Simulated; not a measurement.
GaN (rock salt, Fm-3m), PBE (plane waves, PAW). The conduction-band minimum lies at X, with 3 equivalent valleys. Second derivatives d²E/dk² of the lowest band at one valley (eV·Å²), along Cartesian directions:

```csv
direction,d²E/dk²
[100],16.86
[010],44.10
[001],44.10
[110],30.49
[101],30.49
[011],44.08
```

**Question.** Find the principal effective masses, the density-of-states mass and the conductivity mass.

**Answer.** Off-diagonal terms follow from H_xy = H[110] − (H_xx + H_yy)/2, and m*/mₑ = 7.620 eV·Å² over each eigenvalue: 0.17, 0.17, 0.45. One valley's DOS mass (m₁m₂m₃)^(1/3) = 0.24, conductivity mass 3/(Σ 1/mᵢ) = 0.22 mₑ.

**Question.** What effective density of states Nc follows at 300 K for parabolic valleys?

**Answer.** Nc = 2.509e19 × 3 × (0.24)^(3/2) ≈ 8.9e18 cm⁻³.

This is a known high-pressure phase of the composition, computed here at zero pressure and temperature. The PBE relaxation kept the symmetry of its start; its stability against distortions is not shown here. Spin–orbit coupling is left out wherever it is not named.

Potentials: the later of the program's two PAW sets.

Edges and masses are those of Kohn–Sham bands, whose gap is no quasiparticle gap.
